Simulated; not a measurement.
RhI3:
```
CELL_PARAMETERS angstrom
      6.82014     0.00000     0.00000
     -3.41007     5.90641     0.00000
      0.00000     0.00000    32.00000
ATOMIC_POSITIONS crystal
  I  0.64552 0.00000 0.54728
  I  0.35448 0.35448 0.54728
  I  0.00000 0.64552 0.54728
  Rh 0.66667 0.33333 0.50000
  Rh 0.33333 0.66667 0.50000
  I  0.35448 0.00000 0.45272
  I  0.64552 0.64552 0.45272
  I  0.00000 0.35448 0.45272
```
The layer is periodic in x and y and isolated along z.

Relaxed with r²SCAN+D4. Independent particles, no excitons; A = (ω/c) L ε₂ for a thin sheet at normal incidence, 0.1 eV broadening, 6×6×1 k-mesh. Convergence with the mesh was not checked, so the smaller peaks and dips may be due to it.

Problem. Tabulate the absorbance from DFT-r²SCAN+D4 with PAW potentials.

Solution. 

```
E (eV)  A xx (%)
------  --------
0.2          0.0
0.4          0.0
0.6          0.0
0.8          0.0
1.0          0.0
1.2          0.0
1.4          0.0
1.6          2.8
1.8          4.5
2.0          7.5
2.2          7.2
2.4          8.3
2.6         14.1
2.8          9.3
3.0         13.5
3.2         11.7
3.4         10.5
3.6          5.2
3.8          8.4
4.0          5.3
4.2          2.1
4.4          2.8
4.6          2.5
4.8          2.1
5.0          3.2
5.2          5.6
5.4          6.5
5.6          7.5
5.8          3.9
6.0          2.8
6.2          1.2
6.4          2.6
6.6          2.9
6.8          9.8
7.0          9.3
7.2         11.9
7.4         16.1
7.6         10.9
7.8         13.4
8.0         13.2
```

Space group P-31m (honeycomb of octahedra). The layer was cut from a bulk entry of the Materials Project (measured or hypothetical); whether that bulk phase is the ambient one, and whether the layer has been isolated, was not checked. Symmetry was held in the r²SCAN+D4 relaxation; its stability against distortions is not shown here. The run is not spin-polarised. Spin–orbit coupling is left out wherever it is not named.

Potentials: the later of the program's two PAW sets.
